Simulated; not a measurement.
SiO₂ in space group P6_222 (No. 180; Si on 3c, O on 6j) under volume change, the unnamed program at the r²SCAN level (PAW), shape and atoms relaxed at each volume.

| V (Å³/atom) | E − E(relaxed) (meV/atom) | P (GPa) | gap on the k-mesh (eV) |
|---|---|---|---|
| 12.419 | ___ | ___ | ___ |
| 12.829 | 23.7 | 9.56 | 6.48 |
| 13.238 | 5.7 | 4.56 | 6.40 |
| 13.648 | 0.0 | 0.00 | 6.29 |
| 14.057 | ___ | ___ | ___ |
| 14.466 | 20.7 | -7.83 | 6.01 |
| 14.876 | 45.0 | -11.15 | 5.84 |

Task: Fill in the missing entries.

Result: 
- 12.419, E − E(relaxed) (meV/atom): 54.9
- 12.419, P (GPa): 14.91
- 12.419, gap on the k-mesh (eV): 6.51
- 14.057, E − E(relaxed) (meV/atom): 5.4
- 14.057, P (GPa): -4.11
- 14.057, gap on the k-mesh (eV): 6.16

Task: What does a third-order Birch–Murnaghan fit give for V₀, B₀ and B′?

Result: V₀ = 13.65 Å³/atom, B₀ = 144 GPa, B′ = 2.2.

Task: How does the gap respond to pressure near equilibrium?

Result: dE_g/d ln V ≈ -3.9 eV, so dE_g/dP = −(dE_g/d ln V)/B₀ ≈ 27 meV/GPa (for the gap sampled on this mesh).

This is β-quartz, the high-temperature form of quartz, computed here without thermal motion. On cooling, real β-quartz distorts to α-quartz by tilting its SiO₄ tetrahedra. The symmetry of β-quartz was kept at every volume, which bars that tilt, so B₀ and the gap's response hold for the symmetric structure and not for α-quartz.

Potentials: the later of the program's two PAW sets.
